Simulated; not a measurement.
An unnamed-code run. Input:

Unnamed-code input:
```yaml
crystal:
  lattice:
    - [2.9129287473, 0.0, 0.0]
    - [-1.4564643737, 2.5226702946, 0.0]
    - [0.0, 0.0, 2.8359604894]
  atoms:
    - { symbol: W, position: [0.0, 0.0, 0.0] }
    - { symbol: C, position: [0.6666666667, 0.3333333333, 0.5] }
kpoints:
  mp_grid: { grid: [16, 16, 14] }
hamiltonian:
  xc: r2scan
  pseudopotentials: { paw: { folder: ./paw }, kind: paw }
scf:
  occupations: { method: gaussian, width: 0.05 }
relax:
  f_tol: 0.002
  max_steps: 60
  cell: { stress_tol: 0.03 }
output: { eigenvalues: true }
```

Output (shortened):

```
Relaxation: its limit of steps is 60 (relax.max_steps)
Pseudopotentials: kind: paw
Pseudopotential: W, paw, valence charge 14
Pseudopotential: C, paw, valence charge 4
Functional definition: r2SCAN
Crystal: 2 atoms, lattice volume = 20.840 Å³
Basis set: ecut = 500 eV, 539 PW (Γ), exchange–correlation on 96×96×96 points (64 copies of the dense FFT grid, shifted against one another)
Bands: 13, of which v1, the nominal top of the filled ones, is band 9 counted from 1 (8 counted from 0)
Symmetry: 12 space group operations
Space group: P-6m2 (ITA 187), of the structure as read, at distance tolerance 2.8e-5 Å
k-points: 240 of 3584 (time reversal used)
PAW frozen core: W, regenerated for the run's functional
PAW frozen core: C, regenerated for the run's functional
Initial density: superposition of atomic densities (chi_scale 0.1, normalization cell, long waves kept (reshape's long-wave potential 0.00 eV rms))
Initial wavefunctions: pseudopotential atomic-orbital guess
Eigensolver: davidson
Functional: x = r2scan, c = r2scan; τ floored in thin density (d = 2e-4 eV/Å³)
all-band conjugate gradients solve this SCF's bands
SCF 1 converged in 8 iterations: F = -10650.278509 eV  dr2 = 2.08e-9
relax step   1: F+E_penalty+E_count = -10650.27850922 eV  Δ(F+E_penalty+E_count) = +0.000e0 eV  max|allowed force component| = 8.327e-17 eV/Å  Δτ_max = 0.0000 Å  P = -0.006 GPa  Ω = 20.840 Å³  (8 SCF iters, dr2 threshold 1.00e-7 eV, accepted)
density extrapolation: transplant  |δρ|_rms = 5.884e-2 e/Å³  SAD shift = 1.191e-3 e/Å³
Crystal: 2 atoms, lattice volume = 20.833 Å³
Initial density: handed on by an earlier stage of this run
Initial wavefunctions: those handed on with the density
SCF 2 converged in 4 iterations: F = -10650.278480 eV  dr2 = 2.01e-8
relax step   2: F+E_penalty+E_count = -10650.27847984 eV  Δ(F+E_penalty+E_count) = +2.938e-5 eV  max|allowed force component| = 1.128e-16 eV/Å  Δτ_max = 0.0000 Å  P = +0.063 GPa  Ω = 20.833 Å³  energy of the carried Pulay correction = +1.934e-6 eV  (4 SCF …
density extrapolation: transplant  |δρ|_rms = 5.884e-2 e/Å³  SAD shift = 8.645e-4 e/Å³
Crystal: 2 atoms, lattice volume = 20.838 Å³
SCF 3 converged in 7 iterations: F = -10650.278515 eV  dr2 = 6.53e-14
relax step   3: F+E_penalty+E_count = -10650.27851522 eV  Δ(F+E_penalty+E_count) = -6.002e-6 eV  max|allowed force component| = 2.035e-16 eV/Å  Δτ_max = 0.0000 Å  P = -0.001 GPa  Ω = 20.838 Å³  energy of the carried Pulay correction = +3.417e-7 eV  (7 SCF iters, accepted)
Crystal: 2 atoms, lattice volume = 20.838 Å³
Initial wavefunctions: pseudopotential atomic-orbital guess (no wavefunctions were taken with the density)
SCF 4 converged in 3 iterations: F = -10650.278516 eV  dr2 = 2.02e-12
relax step   4: F+E_penalty+E_count = -10650.27851579 eV  Δ(F+E_penalty+E_count) = -5.716e-7 eV  max|allowed force component| = 2.544e-16 eV/Å  Δτ_max = 0.0000 Å  P = -0.001 GPa  Ω = 20.838 Å³  stress off target by 6.65e-4 GPa  SCF on the basis re-selected at …
SCF converged after 3 iterations
Stability not checked: this state was not tested for a lower state beside it, because too few of the mixer's solves of this state at the end of the SCF gave a …
Free energy (F): -10650.278516 eV
Harris-Foulkes:  -10650.278516 eV  (|F-HF|=0.00e0)
Internal energy: -10650.278028 eV  (E = F + TS)
E sigma→0 (E₀):  -10650.278272 eV
Entropy (-TS):   -0.000488 eV (-0.244 meV/atom)
Fermi energy:    20.182334 eV
--- Per-component energies (eV) ---
  E_band       = -78.908524
  E_kinetic    = 509.906931
  E_local      = -605.326892  (includes V_loc(G=0)·N_el)
  E_nonlocal   = -2.541947
  E_hartree    = 248.554454
  E_xc         = -297.701503
  E_vxc        = -317.401436  (∫ρ·V_xc dr)
  E_paw        = -8708.831132  (= ΣΔE_a)
  E_vpaw       = -176.985879  (= ΣTr[D̂ρ^β])
  E_aug_tail   = 0.000069  (compensation charges beyond the density's cutoff)
  E_vtau       = 16.331736  (kinetic-family band-sum trace: ∫τ·v_τ [+ j·A + Jᵃ·Aᵃ] dr)
  E_ewald      = -1793.725081
  E_core_change = -0.612928  (= ΣΔE_core)
  E_smearing   = -0.000488  (= −TS)
  E_closure    = 0.000000  (closes the sum)
  Σ components = -10650.278516   (vs F -10650.278516, Δ=0.00e0)
--- Forces (eV/Å), atoms counted from 1 ---
  atom   1  W      0.00000000     0.00000000     0.00000000
  atom   2  C      0.00000000     0.00000000     0.00000000
  max |Σ_I F_I| component: 5.27e-16 eV/Å
--- Stress (GPa, compression-positive) ---
       -0.000665       0.000000       0.000000
        0.000000      -0.000665       0.000000
        0.000000       0.000000      -0.000513
  P = ⅓ Tr σ = -0.0006 GPa (-0.006 kbar)
  The stress holds the Pulay correction. Without it, at fixed plane waves, as pw.x and ABINIT print it: P = -0.0472 GPa
  The stress includes an estimate of the error left by incomplete SCF convergence (largest component  0.0000 GPa …
--- Band table (eV; the first three rows and the last of 240) ---
  k-point 0: bands = ["-55.6670", "-18.9780", "-18.8825", "-18.8825", "5.0246", "15.7764", "16.7519", "16.7519", "20.3469", "23.6379", "23.6379", "26.1669", "26.1669"]
  k-point 1: bands = ["-55.6648", "-19.0190", "-18.8790", "-18.8790", "5.1542", "15.7086", "16.8108", "16.8108", "20.3237", "23.1840", "23.1840", "26.4411", "26.4411"]
  k-point 2: bands = ["-55.6585", "-19.1328", "-18.8692", "-18.8692", "5.5311", "15.4217", "16.9817", "16.9817", "20.4093", "22.2820", "22.2820", "26.7635", "26.7635"]
  k-point 239: bands = ["-55.5531", "-19.5594", "-19.4201", "-19.3107", "8.5524", "12.8928", "14.5843", "18.4871", "19.4782", "24.8492", "26.8320", "27.9280", "30.0437"]
  band table: 13 of 13 bands, residual norms ≤ 1.0e-3 eV
--- Relaxed structure (3 steps of the walk, 2 accepted, 1 SCFs on fresh bases) ---
  F+E_penalty+E_count = -10650.27851579 eV   max|allowed force component| = 2.544e-16 eV/Å   (the final SCF, on the basis selected at the relaxed cell)
to start a new deck from the relaxed geometry:
  cell:  # Å, volume = 20.8385 Å³
    - [2.9124725802274263, 2.8862938158674778e-11, 0.0]
    - [-1.4562362901387091, 2.522275242288131, 0.0]
    - [0.0, 0.0, 2.8366857801418055]
  atoms:
    - { symbol: W, position: [-3.700743415524895e-17, 0.0, 0.0] }
    - { symbol: C, position: [0.6666666666666667, 0.3333333333333333, 0.5000000000000001] }
```

Cost: very roughly 70 core-seconds on shared cores.

The cell was relaxed with r²SCAN under the symmetry of its start. No spin polarisation was allowed. Spin–orbit coupling is left out wherever it is not named.

Potentials: the earlier of the program's two PAW sets. The files were generated under PBE; for other functionals the program regenerates the frozen cores, and for LDA and PBEsol the local potential too.

The unnamed code is a plane-wave DFT program.
